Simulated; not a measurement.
Relaxed candidate structures of Ir:

A. Fm-3m (No. 225), cF4, fcc (Cu type); a = 3.844 Å, b = 3.844 Å, c = 3.844 Å, α = 90.00°, β = 90.00°, γ = 90.00°; Ir 4b (0.500, 0.500, 0.500)

B. P6₂22 (No. 180), hP3; a = 2.7019 Å, b = 2.7019 Å, c = 6.8952 Å, α = 90.00°, β = 90.00°, γ = 120.00°; Ir 3c (0.500, 0.000, 0.000)

C. R32, hexagonal axes (No. 155), hR3; a = b = 5.179 Å, c = 6.618 Å, α = β = 90.00°, γ = 120.00°; Ir 9d (0.000, 0.542, 0.000)

**Question.** Rank these by energy per atom (lowest first), as r2SCAN (plane waves to 500 eV, PAW, scalar-relativistic) gives it.

**Answer.** A (reference, the lowest among the structures calculated here), B (+0.25 eV/atom), C (+0.73 eV/atom)

Each run could gain symmetry but not lose that of its start, so entries can be saddle points. From databases, or of a type measured for this composition: Fm-3m, cF4, fcc (Cu type); the others are generated cells (placed on structure types, drawn at random, substituted or restacked) that were not matched to a known phase here. Static energies at zero pressure. The runs use different k-meshes, so differences are rounded accordingly. No spin polarisation in the result.
